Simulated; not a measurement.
Input file:

```yaml
crystal:
  lattice:
    - [5.8878080393, 0.0, 0.0]
    - [0.0, 4.1754473084, 0.0]
    - [0.0, 0.0, 5.8909281239]
  atoms:
    - { symbol: Ba, position: [0.75, 0.0, 0.24439165] }
    - { symbol: Ba, position: [0.25, 0.0, 0.75560835] }
    - { symbol: Be, position: [0.25, 0.5, 0.25885817] }
    - { symbol: Be, position: [0.75, 0.5, 0.74114183] }
basis:
  ecutwfc: 420
kpoints:
  mp_grid: { grid: [8, 10, 8] }
hamiltonian:
  xc: pbe
scf:
  occupations: { method: gaussian, width: 0.1 }
output:
  forces: true
  stress: true
  eigenvalues: true
  write_density: true
  write_potential: true
  elf: true
  volumetric_format: npy
```

Command:
```bash
dft run input.yaml --threads 1 --pin off --max-ram 1331MiB --backend cpu --events-out ev --progress --plain --runs-dir out
```

The calculation used DFT PBE, scalar-relativistic, plane waves, PAW.

Part of what the program printed, abridged (final results; tables in files aren't shown):

```
SCF 1 converged in 6 iterations: F = -12081.947831 eV  dr2 = 6.13e-9
SCF converged after 6 iterations
Free energy (F): -12081.947831 eV
Harris-Foulkes:  -12081.947831 eV  (|F-HF|=2.38e-9)
Internal energy: -12081.930148 eV  (E = F + TS)
E sigma→0 (E₀):  -12081.938989 eV
Entropy (-TS):   -0.017683 eV (-4.421 meV/atom)
Fermi energy:    5.424391 eV
--- Per-component energies (eV) ---
  E_band       = -155.576830
  E_kinetic    = 360.498828
  E_local      = -733.739869  (includes V_loc(G=0)·N_el)
  E_nonlocal   = 124.675556
  E_hartree    = 234.491565
  E_xc         = -367.179304
  E_vxc        = -301.764052  (∫ρ·V_xc dr)
  E_paw        = -10570.521358  (= ΣΔE_a)
  E_vpaw       = -74.230887  (= ΣTr[D̂ρ^β])
  E_aug_tail   = -0.000004  (compensation charges beyond the density's cutoff)
  E_ewald      = -1130.155561
  E_smearing   = -0.017683  (= −TS)
--- Forces (eV/Å), atoms counted from 1 ---
  atom   1  Ba     0.00000000     0.00000000     0.06700275
  atom   2  Ba     0.00000000     0.00000000    -0.06700275
  atom   3  Be     0.00000000     0.00000000     0.00053174
  atom   4  Be     0.00000000     0.00000000    -0.00053174
--- Stress (GPa, compression-positive) ---
       -2.854804       0.000000       0.000000
        0.000000      -2.762396       0.000000
        0.000000       0.000000      -2.853428
  P = ⅓ Tr σ = -2.8235 GPa (-28.235 kbar)
--- Band table (eV; the first three rows and the last of 150) ---
  k-point 0: bands = ["-22.7798", "-22.7142", "-8.1802", "-8.1788", "-7.7707", "-7.7660", "-7.7654", "-7.6764", "1.2123", "2.7772", "5.8964", "5.9165", "6.2042", "6.2308", "6.5510", "8.0893"]
  k-point 1: bands = ["-22.7773", "-22.7166", "-8.1670", "-8.1656", "-7.7862", "-7.7819", "-7.7670", "-7.6798", "1.3000", "2.8058", "5.5701", "5.9096", "6.2233", "6.2268", "6.8869", "7.8620"]
  k-point 2: bands = ["-22.7703", "-22.7235", "-8.1321", "-8.1236", "-7.8413", "-7.8283", "-7.7565", "-7.6895", "1.5496", "2.8295", "5.1682", "5.9446", "6.1882", "6.2142", "7.2721", "7.4403"]
  k-point 149: bands = ["-22.7154", "-22.7154", "-8.1813", "-8.1813", "-8.1728", "-8.1728", "-7.6732", "-7.6732", "2.7659", "2.7659", "5.9098", "5.9098", "5.9153", "5.9153", "6.5553", "6.5553"]
```

The calculation finished and met its thresholds.

Timing: the PBE single point behind this (4 atoms in its input) took 21 s of wall time on one thread (processor not recorded). The program was a development build.
